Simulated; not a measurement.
Data:

ZnGeN₂:
```cif
data_Ge4N8Zn4
_chemical_formula_sum 'N8 Zn4 Ge4'
_space_group_name_H-M_alt 'P 1'
_space_group_IT_number 1
_cell_length_a 5.39510
_cell_length_b 6.34048
_cell_length_c 5.13924
_cell_angle_alpha 90.000
_cell_angle_beta 90.000
_cell_angle_gamma 90.000
loop_
_space_group_symop_operation_xyz
  'x, y, z'
loop_
_atom_site_label
_atom_site_type_symbol
_atom_site_fract_x
_atom_site_fract_y
_atom_site_fract_z
_atom_site_occupancy
N1 N 0.06789 0.11179 0.36021 1
N2 N 0.93211 0.88821 0.86021 1
N3 N 0.43211 0.61179 0.86021 1
N4 N 0.56789 0.38821 0.36021 1
Zn1 Zn 0.08393 0.62470 0.99989 1
Zn2 Zn 0.91607 0.37530 0.49989 1
Zn3 Zn 0.41607 0.12470 0.49989 1
Zn4 Zn 0.58393 0.87530 0.99989 1
Ge1 Ge 0.07778 0.12542 0.99996 1
Ge2 Ge 0.92222 0.87458 0.49996 1
Ge3 Ge 0.42222 0.62542 0.49996 1
Ge4 Ge 0.57778 0.37458 0.99996 1
N5 N 0.09612 0.63851 0.38993 1
N6 N 0.90388 0.36149 0.88993 1
N7 N 0.40388 0.13851 0.88993 1
N8 N 0.59612 0.86149 0.38993 1
```

This is the LDA-relaxed structure.

Problem. All from the unnamed program at the LDA level (PAW), unless another level is named. Give the band gap.

Solution. 2.06 eV (direct).

Problem. And the formation energy from the elements (no fitted shifts)?

Solution. -0.44 eV/atom.

Problem. Next, the electron effective mass?

Solution. 0.19, 0.21, 0.21 mₑ (principal values).

Problem. Next, the hole effective mass?

Solution. 0.20, 2.4, 2.8 mₑ (principal values).

Problem. And the valence-band maximum?

Solution. at Γ.

Space group Pna2_1. The cell was relaxed with LDA under the symmetry of its start. The references are the lowest solids computed at this level, not always the standard phases (solids in place of the gases). Scalar-relativistic: spin–orbit coupling is off unless named, which matters more the heavier the elements.

Potentials: the later of the program's two PAW sets.
